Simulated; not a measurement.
Starting cell, MgCl2 (CdI2 type):

```yaml
crystal:
  lattice:
    - [3.56521, 0.00000, 0.00000]
    - [-1.78260, 3.08756, 0.00000]
    - [0.00000, 0.00000, 11.37844]
  atoms:
    - { symbol: Mg, position: [0.00000, 0.00000, 0.00000] }
    - { symbol: Mg, position: [0.00000, 0.00000, 0.50000] }
    - { symbol: Cl, position: [0.33333, 0.66667, 0.11970] }
    - { symbol: Cl, position: [0.33333, 0.66667, 0.61970] }
    - { symbol: Cl, position: [0.66667, 0.33333, 0.38030] }
    - { symbol: Cl, position: [0.66667, 0.33333, 0.88030] }
```

The atoms are displaced by Q × the pattern below (from a DFPT mode at A = (0.0, 0.0, 0.5), largest move 1; Q in Å), at fixed cell. (q is in reciprocal vectors of the primitive cell; the cell shown is doubled to hold the pattern.)

```tsv
atom	x	y	z
Cl3	0.000	0.000	-1.000
Cl4	0.000	0.000	1.000
Cl5	0.000	0.000	-1.000
Cl6	0.000	0.000	1.000
```

Atoms not listed stay in place.

Level of theory: LDA (plane waves to 420 eV, PAW, scalar-relativistic). k mesh 11×11×3 (Γ-centred), Fermi-Dirac smearing 0.05 eV. MgCl2 was relaxed with its symmetry unable to fall.

At one point of the scan the forces (eV/Å) are:

```csv
atom,Fx,Fy,Fz
Mg1,0.000,0.000,0.000
Mg2,0.000,0.000,0.000
Cl3,0.000,0.000,-0.457
Cl4,0.000,0.000,0.508
Cl5,0.000,0.000,-0.508
Cl6,0.000,0.000,0.457
```

Question: Which point is it?
A. Q = -0.100 Å
B. Q = -0.083 Å
C. Q = -0.033 Å
D. Q = -0.067 Å

Answer: D, Q = -0.067 Å

(A displaced cell: forces are minus the slopes of the energy, force constants its curvatures, and phonons follow from these.)
